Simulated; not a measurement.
Computed with DFT PBE, scalar-relativistic, plane waves, PAW. Settings: cutoff 420 eV, Γ-centred meshes no coarser than 0.19 Å⁻¹ for metals and 0.3 Å⁻¹ for insulators (2π included), Gaussian smearing.

These are static lattice energies at zero pressure. Larger cells and other orderings weren't all tried, so the list isn't exhaustive. The k mesh leaves about 4 meV/atom of noise in metals. No run is spin-polarised.

Task: Which is lower for Mo₂Pd, the cubic Laves (C15) or the MoSi2 (C11b) structure, and by how much?

Result: The MoSi2 (C11b) structure, by 26 meV/atom. It takes 16.0 Å³/atom against 16.2.

Timing: 4 of the runs behind this (PBE cell relaxation) took 2.9 s to 3.9 min of wall time each, on 1 to 4 threads of Arm Neoverse V1 or Intel Xeon Platinum 8488C (Sapphire Rapids), where recorded. Some shared hosts; development build.
